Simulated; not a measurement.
**CdPbS2: distorted cells**

These are results of an electronic-structure code, DFT PBE, scalar-relativistic, plane waves, PAW, not measurements.

Cutoff 420 eV; k points 10×10×8 on the computed 4-atom cell (Γ-centred); Gaussian smearing, width 0.10 eV; no spin polarisation.

Reference cell:

```
Cd Pb S
1.0
     4.09158    0.00000    0.00000
     0.00000    4.09158    0.00000
     0.00000    0.00000    5.79443
Cd Pb S
1 1 2
Direct
  0.00000 0.00000 0.00000
  0.50000 0.50000 0.50000
  0.00000 0.00000 0.50000
  0.50000 0.50000 0.00000
```

Each variant moves atoms of this cell by the vectors given, if any (Å), and then applies a symmetric strain (tensor components, Cartesian axes). The reference cell isn't relaxed at this level. Energies are per atom at zero smearing, counted from the lowest variant. Pressure is positive in compression.

1. strain (xx yy zz yz xz xy, %) 0.86 0.86 6.86 0.00 0.00 0.00
2. strain (xx yy zz yz xz xy, %) 1.66 1.66 3.16 0.00 0.00 0.00
3. strain (xx yy zz yz xz xy, %) -2.99 -2.99 3.01 0.00 0.00 0.00

Problem. Order the variants by energy, lowest first.

Solution. 3 (0.0 meV/atom), 2 (1.4 meV/atom), 1 (22.3 meV/atom).

Problem. Order them by pressure, highest first.

Solution. 3 (1.94 GPa), 2 (-3.50 GPa), 1 (-3.92 GPa).

Spin–orbit coupling is left out, which can shift energies with elements as heavy as these.

Time and hardware: 3 timed runs behind this (PBE single point; inputs of 4 atoms) took 13 to 15 s of wall time each, on one thread (processor not recorded). The program was a development build.
